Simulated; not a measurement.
How much do the gradients of Y4CdPt depend on the method?

Cell: a Materials Project structure (computed, not necessarily an observed phase), taken as it stands.

```cif
data_Y4CdPt
_symmetry_space_group_name_H-M 'F-43m'
_symmetry_Int_Tables_number 216
_cell_length_a 13.7162
_cell_length_b 13.7162
_cell_length_c 13.7162
_cell_angle_alpha 90.000
_cell_angle_beta 90.000
_cell_angle_gamma 90.000
loop_
_atom_site_label
_atom_site_type_symbol
_atom_site_symmetry_multiplicity
_atom_site_Wyckoff_symbol
_atom_site_fract_x
_atom_site_fract_y
_atom_site_fract_z
Y1 Y 16 e 0.1023 0.6023 0.3977
Y5 Y 24 g 0.7500 0.4401 0.7500
Y11 Y 24 f 0.5000 0.3136 0.5000
Cd Cd 16 e 0.3312 0.8312 0.1688
Pt Pt 16 e 0.8931 0.3931 0.6069
```

One atom of each set is listed; the run and its k-mesh use a cell of 24 atoms with edges of 9.70, 9.70, 9.70 Å.

First run. Method: Kohn–Sham DFT, PBE, plane waves and PAW, scalar-relativistic, 420 eV cutoff, Γ-centred 4×4×4 k-points, Fermi–Dirac smearing 0.05 eV.

```csv
site,V_zz (10²¹ V/m²),η
Y1,-0.15,0.00
Y5,-7.72,0.11
Y11,1.34,0.18
Cd,2.56,0.00
Pt,33.2,0.00
```

Second run. The same atoms and settings, except that the functional is r2SCAN and the cutoff is 500 eV.

(1) What does the second run give?

Results:

(1) 

| site | V_zz | η | change of V_zz |
| --- | --- | --- | --- |
| Y1 | -0.60 | 0.00 | -0.45 |
| Y5 | -7.35 | 0.06 | +0.37 |
| Y11 | 1.60 | 0.05 | +0.26 |
| Cd | 3.10 | 0.00 | +0.54 |
| Pt | 39.9 | 0.00 | +6.74 |

The largest change of V_zz is on Pt, from 33.2 to 39.9. In per cent, |V_zz| changes by -5 on Y, +21 on Cd, +20 on Pt (all sites that start above 2).

The run finds no gap above 0.1 eV (a metal, or nearly one), so the gradients can move by 10 % or more with the k-mesh. Spin–orbit coupling is left out, which by the program's warning shifts gradients at and beside heavy atoms such as Pt by some per cent, and by up to a factor of two.
For the second run: With these PAW files V_zz is typically within 2 to 3 % of all-electron values, but misses above 10 % occur on Pt.

Timing: of two timed runs behind this (inputs of 24 atoms), the shorter took 2.4 min of wall time and the longer 4.8 min, on 2 threads of Arm Neoverse N1. Launch command: `dft run input.yaml --threads 2 --pin off --max-ram 5120MiB --backend cpu --events-out ev --progress --plain --runs-dir out`. The hosts were shared with other jobs. The program was a development build.
